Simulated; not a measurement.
Bi started on a Pb site next to a Cs vacancy in cubic perovskite CsPbBr3, 39 atoms, charge 0

All numbers come from an electronic-structure code (PAW, plane waves, no spin–orbit coupling) at the single k point (¼, ¼, ¼) without its symmetry partners. The atoms were relaxed with PBEsol in a fixed cell; other functionals are single points on those atoms unless said otherwise. The valence top and gap of the host come from its small cell on a dense mesh, with the band extrema sought between the mesh points, lined up by the mean potential, PBEsol gap 1.44 eV, HSE06 gap 2.14 eV, r²SCAN gap 1.91 eV.

Cell: a = 11.763 Å, b = 11.763 Å, c = 11.763 Å, α = 90.00°, β = 90.00°, γ = 90.00°.

Nearest atoms after relaxation, from the placed atom (for vacancies from the middle of the vacant sites): Br at 2.83 Å, Br at 2.86 Å, Br at 2.86 Å, Br at 2.87 Å, Br at 2.89 Å, Br at 2.90 Å.

Chemical potentials μ are those of reference phases of the elements at zero temperature by the same functional (the usual solids, diamond for C, grey Sn, and the molecules H2, N2, O2, F2, Cl2, Br2 and S8).

```csv
functional,E(defect) − E(host) − Σ nμ + q·E_VBM (eV),monopole (eV),alignment (eV),formation energy at E_F = VBM (eV),moment (μB),"wall time, shared host"
PBEsol,3.40,0.00,0.00,3.40,0 (no spin),18 s on NVIDIA GB300 (relaxation)
```

(1) Estimate the formation energy and moment that HSE06 gives on these atoms.

HSE06 one-electron levels near the gap (the ten most localised at most), from the host's valence top:

```tsv
level (eV)	spin	filling	atoms sharing it	element of the atom with most weight
2.00	both	0.00	6.7	Bi
2.03	both	0.00	6.4	Bi
2.08	both	0.00	6.3	Bi
```

r²SCAN one-electron levels near the gap (the ten most localised at most), from the host's valence top:

| level (eV) | spin | filling | atoms sharing it | element of the atom with most weight |
| --- | --- | --- | --- | --- |
| 1.69 | both | 0.00 | 6.5 | Bi |
| 1.73 | both | 0.00 | 6.2 | Bi |
| 1.76 | both | 0.00 | 6.2 | Bi |

All elements are taken at their own reference at once; growth conditions shift these energies, within the limits that competing phases set.

The ideal cubic host may itself distort, and that gain is in these energies.

One k point and a cell of this size can leave errors of several tenths of an eV in such numbers.

Answers

(1) 3.67 eV at E_F = VBM, moment 0 (no spin). r²SCAN gives 3.99 eV.
